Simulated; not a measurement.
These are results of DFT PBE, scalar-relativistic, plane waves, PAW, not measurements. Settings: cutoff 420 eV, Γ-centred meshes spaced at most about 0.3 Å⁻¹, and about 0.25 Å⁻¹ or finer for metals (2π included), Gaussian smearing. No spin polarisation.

Temperature and zero-point effects are left out.

Compare these two cells of InHgO₂, each relaxed at this level.

A.

```xyz
4
Lattice="3.5083 0.0000 0.0000 0.0000 3.5083 0.0000 0.0000 0.0000 4.8555" Properties=species:S:1:pos:R:3 pbc="T T T"
In    0.0000    0.0000    0.0000
Hg    1.7541    1.7541    2.4278
O     0.0000    0.0000    2.4278
O     1.7541    1.7541    0.0000
```

B.

```xyz
4
Lattice="4.4366 0.0000 0.0000 0.0000 4.4366 0.0000 0.0000 0.0000 3.2337" Properties=species:S:1:pos:R:3 pbc="T T T"
In    2.2183    2.2183    1.6168
Hg    0.0000    0.0000    0.0000
O     2.2183    0.0000    0.0000
O     0.0000    2.2183    0.0000
```

**Question.** Which form is favoured at zero pressure, and by what margin per atom?

**Answer.** A is lower, by 0.31 eV/atom. A has In and Hg ordered on rock salt sites, space group P4/mmm (No. 123), 14.9 Å³/atom and no gap on its mesh; B has space group P4/mmm (No. 123), 15.9 Å³/atom and no gap. Counting O atoms around Hg and In (those within 1.25 times the shortest such distance or 1.15 times the sum of covalent radii; the shortest distance is added where it is long for a bond), A has In 6, Hg 6 from 2.4 Å and B has In 8 from 2.7 Å, Hg 4. The denser one is the lower, and pressure would at first widen the difference. In A, In has 6 O at 2.43–2.48 Å; around Hg lie 6 O at 2.43–2.48 Å; around O on its first site lie 2 In at 2.43 Å and 4 Hg at 2.48 Å; 1 more site not described. In B, In has 8 O at 2.74 Å; Hg is surrounded by 4 O at 2.22 Å; O is surrounded by 2 Hg at 2.22 Å and 4 In at 2.74 Å. Both come from invented guesses.

Spin–orbit coupling, which can matter for Hg, is left out. In P4/mmm at 14.9 Å³/atom, P4/mmm at 15.9 Å³/atom an odd number of electrons in the primitive cell allows no gap without spin; a larger cell or a magnetic state could open one. Cells relaxed within their symmetry can be saddle points.
